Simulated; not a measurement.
**TaSnO: competing structures**

Level of theory: DFT PBE, scalar-relativistic, plane waves, PAW. Settings: cutoff 420 eV, Γ-centred meshes spaced at most about 0.3 Å⁻¹, and about 0.25 Å⁻¹ or finer for metals (2π included), Gaussian smearing. No spin polarisation.

The zero of energy is the elements' standard structures at the same level (O₂ as a molecule); no fitted shifts are applied. The references include grey tin.

Temperature and zero-point effects are left out. Only the structures computed here compete, so a lower one can exist. For metals, differences of a few meV/atom aren't resolved. Weakly bound directions are ill-defined at this level, which has no dispersion term (Fmm2), and this can change margins and order among such cells. Spin–orbit coupling, which can matter for Ta, is left out. In P4/mmm at 17.6 Å³/atom, I4mm, P4/mmm at 21.2 Å³/atom, Fmm2 an odd number of electrons in the primitive cell allows no gap without spin; a larger cell or a magnetic state could open one. A magnetic state wasn't ruled out in cells without spin, among them P4/mmm at 17.6 Å³/atom, I4mm, P4/mmm at 21.2 Å³/atom, Fmm2.

Invented guesses were relaxed alike, and ends that match in structure were merged. ΔE counts from the first row. Coordination counts O atoms around Sn and Ta (those within 1.25 times the shortest such distance or 1.15 times the sum of covalent radii; a plus sign parts nearer from farther groups; the shortest distance is added where it is long for a bond).

```
#                                        reached from  type and space group  atoms  Å³/atom             coordination  ΔE (meV/atom)  gap on mesh (eV)
1  a relaxed cell, shaken at random and relaxed again      P4/mmm (No. 123)      6     21.1  Ta 2, Sn 4+4 from 3.2 Å              0              0.00
2                                         random cell      P4/mmm (No. 123)      3     17.6    Ta 4, Sn 8 from 3.6 Å              9              0.00
3                                  ZrTiCu type (I4mm)        I4mm (No. 107)      3     16.7  Ta 4, Sn 1+4 from 3.0 Å             80              0.00
4                                         random cell      P4/mmm (No. 123)      3     21.2    Ta 2, Sn 8 from 3.5 Å             97              0.00
5                                   VCrMo type (Fmm2)         Fmm2 (No. 42)      3     22.2  Ta 2, Sn 1+2 from 3.8 Å            134              0.00
```

The lowest: Space group P4/mmm (No. 123), tetragonal, a = 4.042 Å, c = 7.752 Å. Ta has 2 O at 1.93–1.95 Å and 4 Sn at 2.90 Å; around Sn lie 1 Sn at 2.87 Å, 4 Ta at 2.90 Å and 4 O at 3.20 Å; around O on its first site lie 2 Ta at 1.95 Å and 8 Sn at 3.20 Å; O on its second site has 2 Ta at 1.93 Å. Its energy over the elements is −0.90 eV/atom. A negative formation energy is needed for stability but isn't enough: competing phases decide. An observed structure of this formula, if there is one, may be missing.

```
Ta Sn O
1.0
     4.04196    0.00000    0.00000
     0.00000    4.04196    0.00000
     0.00000    0.00000    7.75204
Ta Sn O
2 2 2
Direct
  0.00000 0.00000 0.74901
  0.00000 0.00000 0.25099
  0.50000 0.50000 0.81503
  0.50000 0.50000 0.18497
  0.00000 0.00000 0.00000
  0.00000 0.00000 0.50000
```

The second: Space group P4/mmm (No. 123), tetragonal, a = 3.001 Å, c = 5.847 Å. Around Ta lie 4 O at 2.12 Å, 2 Sn at 2.92 Å and 4 Ta at 3.00 Å; Sn has 2 Ta at 2.92 Å and 4 Sn at 3.00 Å; O has 4 Ta at 2.12 Å. Counting O atoms around Sn and Ta, the first has Ta 2, Sn 4+4 from 3.2 Å and the second has Ta 4, Sn 8 from 3.6 Å. Cells relaxed within their symmetry can be saddle points. Some candidate types were left out of the draw beforehand, so a known form may be missing.
